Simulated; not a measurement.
According to PBEsol (plane waves, PAW), NbHO$_{3}$ in the orthorhombic phase (Pmm2; Pearson symbol oP5) relaxes to a = 3.820 Å, b = 4.077 Å, c = 4.043 Å. O on 1b has 2 nearest neighbours from 1.93 Å (bent). Against the elements it lies at -2.08 eV/atom, with no fitted shifts.

It is gapped at this level: 1.62 eV (indirect). Electrons at the band edge weigh 0.24, 0.49, 20 mₑ (principal values). The magnetic state found is non-magnetic (starting moments vanished).

An equation-of-state fit gives a bulk modulus of 104 GPa. Born charges are Nb +7.25, O -3.46 to -2.01, H +0.51 e. Without the LO–TO term the highest mode at Γ lies at 3534 cm⁻¹.

The start of the workflow was typed in or built on a structure type; neither database checked (COD, Materials Project) lists it. Its standing as an ambient phase is unchecked. The PBEsol relaxation kept the symmetry of its start. At this level the phase is dynamically unstable (imaginary phonons). The workflow began spin-polarised and lost its moments. The references are the lowest solids computed at this level, not always the standard phases (solids in place of the gases). Spin–orbit coupling is left out wherever it is not named.

Potentials: the earlier of the program's two PAW sets. The files were generated under PBE; for other functionals the program regenerates the frozen cores, and for LDA and PBEsol the local potential too.
